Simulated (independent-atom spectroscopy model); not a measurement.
Calculated: specular X-ray reflectivity by Parratt recursion with Névot-Croce roughness and Henke factors; no beam divergence or background; θ is the grazing angle of incidence, not 2θ. Photon energy 17479.3 eV (λ = 0.7093 Å).

**Question.** A film of InP lies on SiC (density 3.21 g/cm³, roughness 0.3 nm). What thickness, density and surface roughness give this curve?

(θ (°), log₁₀ R): (0.060, -0.01), (0.070, -0.01), (0.080, -0.02), (0.090, -0.02), (0.100, -0.02), (0.110, -0.03), (0.120, -0.06), (0.130, -0.23), (0.140, -0.93), (0.150, -0.91), (0.160, -1.24), (0.170, -1.55), (0.180, -1.50), (0.190, -1.61), (0.200, -1.91), (0.210, -2.08), (0.220, -2.01), (0.230, -2.06), (0.240, -2.28), (0.250, -2.51), (0.260, -2.50), (0.270, -2.45), (0.280, -2.54), (0.290, -2.78), (0.300, -2.95), (0.310, -2.87), (0.320, -2.83), (0.330, -2.95), (0.340, -3.19), (0.350, -3.33), (0.360, -3.23), (0.370, -3.18), (0.380, -3.29), (0.390, -3.54), (0.400, -3.68), (0.410, -3.58), (0.420, -3.51), (0.430, -3.60), (0.440, -3.85), (0.450, -4.04)

**Answer.** The curve was made with thickness 37.9 nm, density 4.23 g/cm³ and roughness 0.78 nm. In a fit the fringe spacing fixes the thickness, the fringe contrast, and the critical angle where the film's is the higher one, the density, and the decay at high angle the roughness. Three successive clear minima on this grid, from 0.3° to 0.4°, give λ/(2Δsin θ) ≈ 41 nm without a refraction correction.
